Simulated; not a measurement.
LiBr:
```
CELL_PARAMETERS angstrom
      0.00000     2.74004     2.74004
      2.74004     0.00000     2.74004
      2.74004     2.74004     0.00000
ATOMIC_POSITIONS crystal
  Li 0.00000 0.00000 0.00000
  Br 0.50000 0.50000 0.50000
```

Cartesian axes are those of the cell as given.

Question: Give the high-frequency dielectric tensor and the Born effective charge tensors of the independent atoms from DFPT, r²SCAN (plane waves, PAW).

Answer: 
ε∞:
```
3.22  0.00  0.00
0.00  3.22  0.00
0.00  0.00  3.22
```
Z* of atom 1 (Li), rows: field, columns: displacement, in e:
```
1.22  0.00  0.00
0.00  1.22  0.00
0.00  0.00  1.22
```
Z* of atom 2 (Br), rows: field, columns: displacement, in e:
```
-1.22   0.00   0.00
 0.00  -1.22   0.00
 0.00   0.00  -1.22
```

Static charges for comparison (Bader): Li1 +0.91, Br2 -0.91 e. Born charges measure polarisation by displacement and can exceed these by far.

Space group Fm-3m (rock salt). Symmetry was held in the r²SCAN relaxation; phonons on a q-mesh show no instability. Scalar-relativistic: spin–orbit coupling is off unless named, which matters more the heavier the elements.

Potentials: the later of the program's two PAW sets.
